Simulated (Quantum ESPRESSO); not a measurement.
Field gradients of SrC$_{2}$ from a PBE PAW density (pw.x of a modified build of Quantum ESPRESSO, JTH datasets) with the all-electron reconstruction of Petrilli and co-workers, 20 Ha, k-mesh 8×8×8 through Γ:

```yaml
crystal:
  lattice:
    - [-2.04889, 2.04889, 3.40667]
    - [2.04889, -2.04889, 3.40667]
    - [2.04889, 2.04889, -3.40667]
  atoms:
    - { symbol: Sr, position: [0.00000, 0.00000, 0.00000] }
    - { symbol: C, position: [0.40793, 0.40793, 0.00000] }
    - { symbol: C, position: [0.59207, 0.59207, 0.00000] }
```
Geometry: a computed entry of the Materials Project; it was not checked against measured cells. It is SrC2 in I4/mmm; whether this form has been observed was not checked. Stability against distortions was not tested. Forces on the atoms reach 0.50 eV/Å at this level.

Vzz is the sum of three terms, each taken along its main axis: the smooth valence density, the ions (nucleus and frozen core) with the augmentation charges of all other spheres, and the all-electron minus smooth density in the atom's own sphere. The split hangs on the datasets.  Cores are frozen. Against all-electron runs on small test molecules, this scheme's |Vzz| missed by +9 % on C. Sr had no test against all-electron runs.

```
site            smooth valence density  ions and other spheres  own sphere  Vzz (a.u.)
--------------  ----------------------  ----------------------  ----------  ----------
Sr (atom 1)                      0.016                  -0.024           …           …
C (atoms 2, 3)                  -0.865                   0.553           …           …
```

Some entries are withheld; supply them.


- Sr (atom 1), own sphere: -0.602
- Sr (atom 1), Vzz (a.u.): -0.611
- C (atoms 2, 3), own sphere: -0.477
- C (atoms 2, 3), Vzz (a.u.): -0.789
